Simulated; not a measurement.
## Formation energy of RaAu₂ in the AlB2-type structure

Level of theory: DFT, PBEsol, scalar-relativistic, no spin polarisation; plane waves to 600 eV with PAW datasets, 8×8×8 k-mesh, Gaussian smearing of 0.05 eV; PAW files: the program's generated set soft_2.

The cell came from substitution into a structure type; no database entry of this phase was matched, which doesn't show that none exists.

The structure is hexagonal, space group P6/mmm (No. 191). The conventional cell has a = 4.818 Å, b = 4.818 Å, c = 4.286 Å, α = 90.00°, β = 90.00°, γ = 120.00°. Around Ra (site symmetry 6/mmm) lie 12 Au at 3.51 Å. Around Au (site symmetry -6m2) lie 3 Au at 2.78 Å. (Shells end 15 % past the nearest neighbour.)

The elements were computed in their standard states with the same datasets, cutoff and functional (metals past bismuth relaxed, though not below 94.5 % of their measured volumes, the rest of the way estimated from pressure and bulk modulus). Total energies depend on the potentials used, so only differences within one code and one set of settings carry meaning.

Energy of the relaxed cell (3 atoms, smearing extrapolated to zero): -41201.411 eV. Elements, in eV/atom: Ra -15185.392, Au -13007.101.

Question: What is the formation energy?

Answer: [-41201.411 − (1 × -15185.392 + 2 × -13007.101)] / 3 = -0.61 eV/atom, or -58 kJ per mole of atoms.

The value is for 0 K, without zero-point energy. A negative value shows stability against the elements alone, not against other compounds or structures.

The equation of state has an unusual shape (B0′ outside 2.8 to 7.5), so B0 is less sure. For elements this heavy, spin–orbit coupling would shift levels and gaps; it isn't included here.

Wall time of the runs with 3 atoms in the input, where recorded: PBEsol single point, 12 s; PBEsol fixed-volume relaxation (4 runs), 9.8 to 14 s each. They ran on 4 threads (processor not recorded). Each time covers all that its run computed. The program was a development build.
